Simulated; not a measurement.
**Relaxing RaCu₃ in the BiF3-type structure**

Method: PBE, scalar-relativistic; no spin polarisation; PAW, 600 eV, Γ-centred 8×8×8 mesh, 0.05 eV Gaussian smearing; PAW files: the program's generated set soft_2.

The cell came from substitution into a structure type; no database entry of this phase was matched, which doesn't show that none exists.

Starting cell:

```
Ra Cu
1.0
     0.00000    3.70698    3.70698
     3.70698    0.00000    3.70698
     3.70698    3.70698    0.00000
Ra Cu
1 3
Direct
  0.00000 0.00000 0.00000
  0.50000 0.50000 0.50000
  0.25000 0.25000 0.25000
  0.75000 0.75000 0.75000
```

The first steps of the search for zero pressure:

| run | level | k-mesh | kind | V (Å³/atom) | P (GPa) | gap on the mesh (eV) |
| --- | --- | --- | --- | --- | --- | --- |
| 1 | PBE | 8×8×8 | fixed cell | 25.47 | -2.2 | metal |
| 2 | PBE | 8×8×8 | fixed cell | 25.09 | -1.8 | metal |

**Question.** At which volume does PBE reach zero pressure?

**Answer.** 23.59 Å³/atom, about 7.4 % under the start.

The steps that followed:

| run | level | k-mesh | kind | V (Å³/atom) | P (GPa) | E − E(final) (meV/atom) | gap on the mesh (eV) |
| --- | --- | --- | --- | --- | --- | --- | --- |
| 3 | PBE | 8×8×8 | fixed cell | 23.84 | -0.3 | 0.3 | metal |
| 4 | PBE | 8×8×8 | fixed cell | 23.59 | 0.0 | 0.0 | metal |

Cell and atoms are those of this level's equilibrium.

The final structure (symmetry read at 0.01 Å). Symmetry: Fm-3m, No. 225, cubic system. Conventional cell: a = 7.227 Å, b = 7.227 Å, c = 7.227 Å, α = 90.00°, β = 90.00°, γ = 90.00°. Around Ra (site symmetry m-3m) lie 8 Cu at 3.13 Å. Cu (site symmetry m-3m) is surrounded by 8 Cu at 3.13 Å. Cu (site symmetry -43m) is surrounded by 4 Ra at 3.13 Å and 4 Cu at 3.13 Å. (Neighbours are counted to 15 % beyond the shortest distance.)

- At the final geometry the gap, band path included, is zero (metallic).
- The equation of state gives B0 = 35 GPa and B0′ = 4.7.
- Against the elements' standard states, run alike and uncorrected, the formation energy is 0.54 eV/atom, so this structure is unstable against them at this level.
- The runs in the table took roughly 2.5 core-minutes.

**What lies behind the numbers.**

The calculation's cell holds 77 valence electrons, an odd number. Without magnetic order each band takes two, so one stays part-filled and the crystal must be a metal. (Only strong correlation, outside this picture, could make a Mott insulator of it.)

Spin–orbit coupling, which matters for such heavy elements, is left out.
